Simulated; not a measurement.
Relaxed PbI2 (CdI2 type):

```
CELL_PARAMETERS angstrom
      9.11860     0.00000     0.00000
     -2.27965     3.94847     0.00000
      0.00000     0.00000     6.97268
ATOMIC_POSITIONS crystal
  Pb 0.00000 0.00000 0.00000
  Pb 0.50000 0.00000 0.00000
  I  0.16667 0.66667 0.27092
  I  0.66667 0.66667 0.27092
  I  0.33333 0.33333 0.72908
  I  0.83333 0.33333 0.72908
```

Calculation: PBE-D3(BJ) (plane waves to 420 eV, PAW, scalar-relativistic). k mesh 7×7×4 (Γ-centred), Fermi-Dirac smearing 0.05 eV. PbI2 was relaxed with its symmetry unable to fall. Spin-orbit coupling is left out, though I and Pb are heavy. The PAW data are the program's earlier set.

One atom of the cell was then moved (with its periodic images), all else fixed, and the forces (eV/Å) came out as:

```csv
atom,Fx,Fy,Fz
Pb1,0.529,1.006,1.562
Pb2,-0.200,-0.113,0.165
I3,0.323,0.344,0.228
I4,-0.021,0.011,0.093
I5,0.108,0.075,-0.013
I6,-0.739,-1.323,-2.036
```

### Question
Which atom was moved, and by which vector (Å)?

### Answer
I6, by (0.29, 0.29, 0.41), 0.57 Å in all.

(A displaced cell: forces are minus the slopes of the energy, force constants its curvatures, and phonons follow from these.)
